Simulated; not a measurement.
AlZnInO₄:
```
CELL_PARAMETERS angstrom
      1.62703     0.93936     8.53156
     -1.62703     0.93936     8.53156
      0.00000    -1.87873     8.53156
ATOMIC_POSITIONS crystal
  In 0.99557 0.99557 0.99557
  Al 0.21285 0.21285 0.21285
  Zn 0.78170 0.78170 0.78170
  O  0.13939 0.13939 0.13939
  O  0.87952 0.87952 0.87952
  O  0.28605 0.28605 0.28605
  O  0.70492 0.70492 0.70492
```

Relaxed with r²SCAN. Special points in fractions of this cell's reciprocal vectors: Γ (0.000, 0.000, 0.000); T (0.500, 0.500, 0.500); H2 (0.825, 0.175, 0.500); H0 (0.500, -0.175, 0.175); L (0.500, 0.000, 0.000); S0 (0.337, -0.337, 0.000); S2 (0.663, 0.000, 0.337); F (0.500, 0.000, 0.500).

**Question.** List the band energies nearest the valence-band maximum at these points for DFT-r²SCAN with PAW potentials.

**Answer.** In eV from the valence-band maximum; about four levels below and three above (degenerate sets whole), none deeper than 8.9 eV; points with the same levels are listed once.

```
k                           below           above
--  -----------------------------  --------------
Γ   -0.87 -0.87 -0.54 -0.01 -0.01  2.42 5.57 6.05
T           -0.91 -0.91 0.00 0.00  3.34 4.23 6.93
H2        -1.75 -1.47 -1.14 -0.38  7.42 8.43 8.92
L         -1.54 -1.11 -0.66 -0.32  6.19 7.26 7.62
S0        -1.75 -1.44 -1.15 -0.37  7.42 8.43 8.96
F         -1.41 -1.20 -0.86 -0.49  6.28 7.23 7.64
```

Space group R3m. A made-up cell: these elements were put on the sites of a structure type; neither database checked (COD, Materials Project) lists it. Whether it is the stable phase at ambient conditions was not checked. The cell was relaxed with r²SCAN under the symmetry of its start; its stability against distortions is not shown here. Spin–orbit coupling is left out wherever it is not named.

Potentials: the earlier of the program's two PAW sets. The files were generated under PBE; for other functionals the program regenerates the frozen cores, and for LDA and PBEsol the local potential too.
